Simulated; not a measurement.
## LuHfF: competing structures

All numbers below come from DFT PBE, scalar-relativistic, plane waves, PAW. All cells share a 420 eV cutoff and Γ-centred k meshes spaced at most about 0.3 Å⁻¹ (about 0.25 or finer for metals, 2π included). No spin polarisation.

Formation energies are uncorrected and refer to the elements' standard structures at the same level (F₂ as a molecule).

All energies are static (0 K, no zero-point motion). Only the structures computed here compete, so a lower one can exist. For metals, differences of a few meV/atom aren't resolved. Spin–orbit coupling, which can matter for Hf, is left out.

Invented guesses were relaxed alike, and ends that match in structure were merged. ΔE counts from the first row. Coordination counts F atoms around Hf and Lu (those within 1.25 times the shortest such distance or 1.15 times the sum of covalent radii, 1.27 where that leaves under three; a plus sign parts nearer from farther groups; the shortest distance is added where it exceeds 1.18 times the sum of covalent radii). The ends were matched against large subsets of the Crystallography Open Database and the Materials Project, so a missing match doesn't prove that a structure is unreported.

```
#           reached from  type and space group  atoms  Å³/atom                      coordination  ΔE (meV/atom)  gap on mesh (eV)  in databases
1    EuSnP type (P4/nmm)      P4/nmm (No. 129)      6     19.7           Lu 1+4, Hf 1 from 3.0 Å              0              0.00      no match
2   NdFeSi type (P4/nmm)      P4/nmm (No. 129)      6     19.8             Lu 4 from 4.2 Å, Hf 4            109              0.00      no match
3     YCoC type (P4/mmm)      P4/mmm (No. 123)      3     18.7                        Lu 4, Hf 2            239              0.00      no match
4  LaPPd type (P6_3/mmc)    P6_3/mmc (No. 194)      6     22.7             Lu 6 from 3.6 Å, Hf 3            639              0.00      no match
5    EuGaSi type (P-6m2)       P-6m2 (No. 187)      3     22.7             Lu 6 from 3.6 Å, Hf 3            644              0.00      no match
6            random cell       P-6m2 (No. 187)      3     24.4             Lu 6 from 3.8 Å, Hf 3            803              0.00      no match
7    HoAgSn type (P-6m2)       P-6m2 (No. 187)      3     23.1  Lu 6 from 3.4 Å, Hf 6 from 3.4 Å           1629              0.00      no match
```

The lowest: Space group P4/nmm (No. 129), tetragonal, a = 3.726 Å, c = 8.508 Å. Lu is surrounded by 1 F at 2.24 Å, 4 F at 2.85 Å, 5 Hf at 3.22–3.28 Å and 4 Lu at 3.73 Å; Hf has 4 Hf at 2.93 Å, 1 F at 3.04 Å, 5 Lu at 3.22–3.28 Å and 4 Hf at 3.73 Å; F is surrounded by 1 Lu at 2.24 Å, 4 Lu at 2.85 Å, 4 F at 2.87 Å and 1 Hf at 3.04 Å. Its energy over the elements is −1.38 eV/atom. Whether it is stable depends on the other phases of the system, which aren't compared here. An observed structure of this formula, if there is one, may be missing.

```yaml
crystal:
  lattice:
    - [3.72587, 0.00000, 0.00000]
    - [0.00000, 3.72587, 0.00000]
    - [0.00000, 0.00000, 8.50826]
  atoms:
    - { symbol: Lu, position: [0.50000, 0.00000, 0.80368] }
    - { symbol: Lu, position: [0.00000, 0.50000, 0.19632] }
    - { symbol: Hf, position: [0.50000, 0.00000, 0.42512] }
    - { symbol: Hf, position: [0.00000, 0.50000, 0.57488] }
    - { symbol: F, position: [0.50000, 0.00000, 0.06746] }
    - { symbol: F, position: [0.00000, 0.50000, 0.93254] }
```

The second: Space group P4/nmm (No. 129), tetragonal, a = 3.384 Å, c = 10.353 Å. Lu is surrounded by 4 Hf at 3.24 Å, 4 Lu at 3.38 Å and 4 Lu at 3.60 Å; Hf has 4 F at 2.37 Å, 4 Lu at 3.24 Å and 4 Hf at 3.38 Å; F has 4 Hf at 2.37 Å and 4 F at 2.39 Å. Counting F atoms around Hf and Lu, the first has Lu 1+4, Hf 1 from 3.0 Å and the second has Lu 4 from 4.2 Å, Hf 4. Cells relaxed within their symmetry can be saddle points. Some structure types and database cells were kept out of the candidates from the start, so a known form may be missing.
